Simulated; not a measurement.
# Two-dimensional VSb$_{2}$Te$_{4}$, first-principles data

VSb$_{2}$Te$_{4}$:
```
CELL_PARAMETERS angstrom
      4.22425     0.00000     0.00000
     -2.11212     3.65830     0.00000
      0.00000     0.00000    47.00000
ATOMIC_POSITIONS crystal
  Te 0.00000 0.00000 0.61223
  Sb 0.66667 0.33333 0.42352
  Te 0.66667 0.33333 0.53197
  Sb 0.33333 0.66667 0.57648
  Te 0.33333 0.66667 0.46803
  V  0.00000 0.00000 0.50000
  Te 0.00000 0.00000 0.38777
```
The run is spin-polarised; directions of the spins, atom by atom: 0 0 0 0 0 ↑ 0.
The layer is periodic in x and y and isolated along z.

Method: r²SCAN+D4 (plane waves, PAW). Lattice and atoms are relaxed at this level; other levels are named.

**Structure**

```yaml
In-plane lattice: a = 4.224 Å
distance_between_the_outermost_nuclei: 10.55 Å
```

**Electronic structure**

```yaml
band_gap: 0.32 eV (indirect)
valence_band_maximum: off the standard path, at k = (-0.013, 0.148, 0.000)
conduction_band_minimum: on the Γ–M line, 13 % of the way from Γ
Ionisation potential (Kohn–Sham): 4.23 eV
Electron affinity (Kohn–Sham): 3.91 eV
Electron effective mass, in the valley on the Γ–M line, 13 % of the way from Γ: 0.11 along x, 0.13 along y (mₑ)
Hole effective mass, in the valley off the standard path, at k = (-0.013, 0.148, 0.000): 5.6 along x, 0.19 along y (mₑ)
```

**Magnetism**

```yaml
magnetic_order: ferromagnetic
net_moment: 0.43 μB per atom
```

**Charges**

```yaml
bader_charges: Te -0.81 to -0.38, Sb +0.66, V +1.04 e
```

Space group P-3m1 (MnBi2Te4-type). The layer was typed in or built on a layer type; whether it exists free-standing was not checked. Symmetry was held in the r²SCAN+D4 relaxation; its stability against distortions is not shown here. Magnetic state: ferromagnetic, the only order run, not a proven ground state. The cell computed holds one magnetic atom, so no antiferromagnetic order was within reach. Other orbital occupations within this spin state were not tried. No Hubbard U is applied. Spin–orbit coupling is left out wherever it is not named.

Potentials: the later of the program's two PAW sets.
